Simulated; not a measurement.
According to DFT-PBE with PAW potentials, InIr3N in the anti-perovskite structure (Pm-3m) relaxes to a = 4.161 Å. In has 12 nearest neighbours from 2.94 Å (cuboctahedral); N has 6 nearest neighbours from 2.08 Å (octahedral). Its formation energy from the elements is 0.57 eV/atom, with no fitted shifts.

Electronic character: metallic (no gap). Gap from PBE with spin–orbit coupling: none (metallic). The magnetic state found is non-magnetic (starting moments vanished).

An equation-of-state fit gives a bulk modulus of 237 GPa.

The start of the workflow was typed in or built on a structure type; neither database checked (COD, Materials Project) lists it. Its standing as an ambient phase is unchecked. The PBE relaxation kept the symmetry of its start; whether a distortion lowers the energy is not shown. The workflow began spin-polarised and lost its moments. The volume moved by 16 % from the start of the relaxation. Its formation energy is positive at this level, so the cell may be metastable or incomplete. The references are the lowest solids computed at this level, not always the standard phases (solids in place of the gases). Scalar-relativistic: spin–orbit coupling is off unless named, which matters more the heavier the elements.

Potentials: the later of the program's two PAW sets.
